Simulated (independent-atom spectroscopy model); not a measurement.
Calculated for a thin film: kinematic factor at the mean atomic weight, Rutherford cross section in the laboratory frame with L'Ecuyer screening, area = atoms × cross section. Energy loss, isotope splitting and nuclear resonances are left out, resolution is ideal, and atoms about as light as the ion give no peak. Conditions: 2 MeV ⁴He ions, scattering angle 165°.

Q: Which composition gives this spectrum?

| energy (keV) | relative intensity |
| --- | --- |
| 1610 | 78.9 |
| 1711 | 89.5 |
| 1786 | 100.0 |

In this model the signal per atom, relative to the largest, is 0.316 for the peak at 1610, 0.597 for the peak at 1711, 1.00 for the peak at 1786.

A. LaGe₃Ru
B. LaGe₂Ru₂
C. LaGeRu
D. La₂Ge₅Ru₃

A: D. Assignments: 1610 Ge, 1711 Ru, 1786 La. Intensity over signal per atom gives Ge 78.9/0.316 ≈ 250, Ru 89.5/0.597 ≈ 150, La 100.0/1.00 ≈ 100, in the ratio 5 : 3 : 2.
